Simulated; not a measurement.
A starting guess for BeSe:

```xyz
2
Lattice="3.1365 0.0000 0.0000 -1.5682 2.7163 0.0000 0.0000 0.0000 3.0610" Properties=species:S:1:pos:R:3 pbc="T T T"
Be     0.0000     0.0000     0.0000
Se     1.5682     0.9054     1.5305
```

Problem. What pressure does plane-wave PAW PBE find here?

Solution. 18.7 GPa.

Problem. Cell and atoms are relaxed under the start's symmetry. What changes?

Solution. The volume grows by 20.6 % and the energy changes by -163 meV/atom; space group P-6m2. Structure at the end of this first relaxation, on a coarse k-mesh:
```xyz
2
Lattice="3.4332 0.0000 0.0000 -1.7166 2.9732 0.0000 0.0000 0.0000 3.0807" Properties=species:S:1:pos:R:3 pbc="T T T"
Be     0.0000     0.0000     0.0000
Se     1.7166     0.9911     1.5404
```

The cell is a constructed one: a structure type filled with these elements; neither database checked (COD, Materials Project) lists it. COD files the formula under space group No. 216, so this cell is another polymorph or a model. Its standing as an ambient phase is unchecked. The PBE relaxation kept the symmetry of its start; its stability against distortions is not shown here.

Potentials: the later of the program's two PAW sets.
